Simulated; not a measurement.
An input:

Input:
```yaml
crystal:
  lattice:
    - [2.239662142, -3.7981281348, 0.0]
    - [2.239662142, 3.7981281348, 0.0]
    - [0.0, 0.0, 4.4858029171]
  atoms:
    - { symbol: Ga, position: [0.6559372138, 0.3440627862, 0.4166273549] }
    - { symbol: Ga, position: [0.3440627862, 0.6559372138, 0.5833726451] }
    - { symbol: Ga, position: [0.8440627862, 0.1559372138, 0.9166273549] }
    - { symbol: Ga, position: [0.1559372138, 0.8440627862, 0.0833726451] }
kpoints:
  mp_grid: { grid: [11, 11, 9] }
  band_path:
    path:
      - [[0.0, 0.0, 0.0], [-0.5, 0.5, 0.0], [-0.3369292239, 0.6630707761, 0.0]]  # Γ-Y-C_0
      - [[0.3369292239, 0.3369292239, 0.0], [0.0, 0.0, 0.0], [0.0, 0.0, 0.5], [0.3369292239, 0.3369292239, 0.5]]  # Σ_0-Γ-Z-A_0
      - [[-0.3369292239, 0.6630707761, 0.5], [-0.5, 0.5, 0.5], [-0.5, 0.5, 0.0]]  # E_0-T-Y
      - [[0.0, 0.0, 0.0], [0.0, 0.5, 0.0], [0.0, 0.5, 0.5], [0.0, 0.0, 0.5], [-0.5, 0.5, 0.5]]  # Γ-S-R-Z-T
    npoints: 10
basis: { xc_grid: 2 }
hamiltonian:
  xc: pbesol
  pseudopotentials: { paw: { folder: ./paw }, kind: paw }
scf:
  n_extra_bands: 8
  convergence: { dr2_threshold: 0.0000000001 }
  occupations: { method: gaussian, width: 0.1 }
checkpoint: { write: metal.run }
output:
  forces: true
  stress: true
  eigenvalues: true
  cutoff_correction: 700 eV
  dos:
    e_range: [-15.0, 12.0]
    de: 0.05
    nscf_kmesh: { grid: [16, 16, 14] }
    projected: { site_lists: { cell: [Ga] } }
```

Q: How many symmetry operations and irreducible k-points will the run report?

A: 8 operations, 180 of 1089 k-points.

Q: With a cutoff of 420 eV, how many plane waves at Γ?

A: 1509.

It took roughly 100 core-seconds on shared server cores.

Space group Cmce (α-Ga). Symmetry was held in the PBEsol relaxation.

Potentials: the earlier of the program's two PAW sets. The files were generated under PBE; for other functionals the program regenerates the frozen cores, and for LDA and PBEsol the local potential too.

The program is a plane-wave DFT code.
